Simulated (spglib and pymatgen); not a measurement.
```
CELL_PARAMETERS angstrom
     -2.19417     2.19417     6.80509
      2.19417    -2.19417     6.80509
      2.19417     2.19417    -6.80509
ATOMIC_POSITIONS crystal
  La 0.50000 0.50000 0.00000
  La 0.25000 0.75000 0.50000
  Si 0.83577 0.33577 0.50000
  Si 0.08577 0.08577 0.00000
  Si 0.91423 0.91423 0.00000
  Si 0.66423 0.16423 0.50000
```

Question: Compute the reciprocal basis b1, b2, b3 (a_i·b_j = 2π δ_ij).

Answer: rows in 1/Å:
```
0.0000  1.4318  0.4617
1.4318  0.0000  0.4617
1.4318  1.4318  0.0000
```

Zone volume 1.893 Å⁻³.

Question: How many irreducible k-points remain of a Γ-centred 7×7×7 mesh, with time reversal?

Answer: 40 of 343.

Coordinates from mp-2062 of the Materials Project (computed, not measured). (spglib and pymatgen; tolerance 0.01 Å.)
